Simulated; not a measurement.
## Is this Lu3HfBe4 stable against decomposition?

All numbers below come from DFT PBE, scalar-relativistic, plane waves, PAW. All cells share a 420 eV cutoff and Γ-centred k meshes spaced about 0.3 Å⁻¹ or finer (0.25 for metals, 2π included). No spin polarisation.

Formation energies are uncorrected and refer to the elements' standard structures at the same level.

All energies are static (0 K, no zero-point motion). Spin–orbit coupling, which can matter for Hf, is left out.

The competitors are the elements and 6 reference phases of this chemical system (from databases or known types: Hf2Be17, HfBe, HfBe13, HfBe2, HfBe5, LuBe13), relaxed at the same level; other known phases may be missing.

The candidate was reached from: random cell.

```
CELL_PARAMETERS angstrom
-3.26008 3.26008 3.26008
3.26008 -3.26008 3.26008
3.26008 3.26008 -3.26008
ATOMIC_POSITIONS crystal
Lu 0.00000 0.50000 0.50000
Lu 0.50000 0.00000 0.50000
Lu 0.50000 0.50000 0.00000
Hf 0.00000 0.00000 0.00000
Be 0.50000 0.50000 0.50000
Be 0.00000 0.00000 0.50000
Be 0.00000 0.50000 0.00000
Be 0.50000 0.00000 0.00000
```

The lowest competing mixture at this composition:

| phase | space group | source | share of atoms | ΔE_f (eV/atom) |
| --- | --- | --- | --- | --- |
| Lu | - | element | 0.3750 | 0.000 |
| Hf | - | element | 0.0250 | -0.0012 |
| HfBe5 | P6/mmm (No. 191) | Materials Project | 0.6000 | -0.225 |

The lowest database cell of Hf (-0.0012) lies slightly below the reference, hence the non-zero entry.

Task: What are the hull's energy here, the candidate's formation energy and its margin?

Result: The hull lies at -0.135 eV/atom, the weighted sum of the last column. The candidate has 0.062 eV/atom, which is 197 meV/atom above it. It is metastable at best. Phonons aren't part of this comparison.
